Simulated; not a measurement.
Co3Mo:
```yaml
crystal:
  lattice:
    - [3.54248, 0.00000, 0.00000]
    - [0.00000, 3.54248, 0.00000]
    - [0.00000, 0.00000, 3.54248]
  atoms:
    - { symbol: Co, position: [0.00000, 0.50000, 0.50000] }
    - { symbol: Co, position: [0.50000, 0.50000, 0.00000] }
    - { symbol: Co, position: [0.50000, 0.00000, 0.50000] }
    - { symbol: Mo, position: [0.00000, 0.00000, 0.00000] }
```
The run is spin-polarised; the moments are small, about 0.2 μB on each Co and −0.1 μB (opposite) on Mo.

Relaxed with PBEsol. Special points in fractions of this cell's reciprocal vectors: Γ (0.000, 0.000, 0.000); X (0.000, 0.500, 0.000); M (0.500, 0.500, 0.000); R (0.500, 0.500, 0.500).

List the band energies nearest the Fermi level at these points for plane-wave PAW PBEsol.

In eV from the Fermi level; about four levels below and three above (degenerate sets whole), none deeper than 8.9 eV; points with the same levels are listed once.

| k | below | above |
|---|---|---|
| Γ ↑ | -2.08 -2.08 -2.08 -0.60 -0.60 -0.08 | 0.22 0.22 0.22 |
| X ↑ | -1.11 -0.37 -0.25 -0.25 | 0.23 0.82 0.99 |
| M ↑ | -1.30 -1.30 -1.06 -0.87 | 0.33 0.33 0.50 |
| R ↑ | -0.62 -0.02 -0.02 -0.02 | 0.52 0.52 0.52 |
| Γ ↓ | -1.89 -1.89 -1.89 -0.44 -0.44 | 0.15 0.52 0.52 0.52 |
| X ↓ | -0.92 -0.20 -0.13 -0.13 | 0.52 0.95 0.95 |
| M ↓ | -1.15 -1.15 -0.91 -0.59 | 0.44 0.44 0.44 |
| R ↓ | -1.88 -1.88 -1.88 -0.62 | 0.25 0.25 0.25 |

Space group Pm-3m (Cu3Au type). The cell is a constructed one: a structure type filled with these elements; the Crystallography Open Database copy checked does not list it. COD files the formula under space group No. 194. Whether it is the stable phase at ambient conditions was not checked. The cell was relaxed with PBEsol under the cubic symmetry of its start; whether a distortion lowers the energy is not shown. Magnetic state: ferrimagnetic, not a proven ground state. Scalar-relativistic: spin–orbit coupling is off unless named, which matters more the heavier the elements.

Potentials: the earlier of the program's two PAW sets. The files were generated under PBE; for other functionals the program regenerates the frozen cores, and for LDA and PBEsol the local potential too.
